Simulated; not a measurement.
Monolayer W₂CS₂ (M2XT2 MXene (mixed sites)-type, P3m1 in the vacuum cell, 5 atoms) under equal strain ε along x and y, atoms relaxed, PBE (plane waves, PAW). Strained cells keep size and symmetry, so buckling is not allowed; words on stability below refer to the unstrained layer.

| ε (%) | tension xx (N/m) |
|---|---|
| -4 | ? |
| -2 | -6.98 |
| 0 | 0.00 |
| 2 | 5.50 |
| 4 | 7.90 |

### Question
Fit the shown tensions and predict the withheld one.

### Answer
A parabola gives σ = 0.24 + 308.0ε + (-2862)ε² N/m, whose slope estimates C11 + C12. At ε = -0.04 that is -16.66 N/m. The run itself gave -15.29 N/m.

The layer was typed in or built on a layer type; whether it exists free-standing was not checked. The PBE relaxation kept the symmetry of its start; whether a distortion lowers the energy is not shown. No spin polarisation was allowed. Spin–orbit coupling is left out wherever it is not named.

Potentials: the later of the program's two PAW sets.
